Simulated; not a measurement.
With the unnamed program at the r²SCAN level (PAW), HfS3 in the monoclinic phase (P2_1/m; Hf on 2e, S on 2e, S on 2e, S on 2e) relaxes to a = 5.142 Å, b = 3.609 Å, c = 9.224 Å, β = 97.4°. Against the elements it lies at -1.37 eV/atom, with no fitted shifts.

It is gapped at this level: 1.48 eV (indirect).

The workflow started from a Materials Project entry (that database holds measured and hypothetical structures alike); the Crystallography Open Database copy checked does not list it. Its standing as an ambient phase is unchecked. The r²SCAN relaxation kept the symmetry of its start; its stability against distortions is not shown here. No spin polarisation was allowed. A crystal of weakly bound layers computed without a dispersion correction: the cell and the soft elastic constants depend strongly on that. The references are the lowest solids computed at this level, not always the standard phases. Scalar-relativistic: spin–orbit coupling is off unless named, which matters more the heavier the elements.

Potentials: the earlier of the program's two PAW sets. The files were generated under PBE; for other functionals the program regenerates the frozen cores, and for LDA and PBEsol the local potential too.
